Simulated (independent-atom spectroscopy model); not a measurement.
## Li₈MnO₄F₂: X-ray fluorescence

Material: Li₈MnO₄F₂, density 2.463 g/cm³ (from a DFT-relaxed cell). Calculated with the Sherman equation for a thick sample under monochromatic light: primary fluorescence only, ideal detector. Only a fixed set of main lines is modelled (Kα, Kβ; from Sc Lℓ, Lη, Lα, Lβ1-4,6,15, Lγ1-3; from Gd Mα and Mβ, which are rough), and Siegbahn partners within 80 eV are merged at their weighted mean. Lines under 1 keV or 0.3 % are left out.

Input settings:

```yaml
task: "xrf"
elements: ["Li", "Mn", "O", "F"]
counts: [8, 1, 4, 2]
density: 2.463   # g/cm^3
photon_energy: 59.54   # keV
incidence_angle: 45   # deg
take_off_angle: 45   # deg
```

Conditions: 59.54 keV photons, incidence 45°, take-off 45° from the surface.

| energy (keV) | assignment | relative intensity | depth (μm) |
| --- | --- | --- | --- |
| 5.895 | Mn Kα1,2 | 100.0 | 79 |
| 6.490 | Mn Kβ1,3 | 17.6 | 100 |

The depth is the 1/e sampling depth of each line in this geometry.

No peak is listed for Li, O, F: its lines are not excited, lie outside the range or fall under the cut.
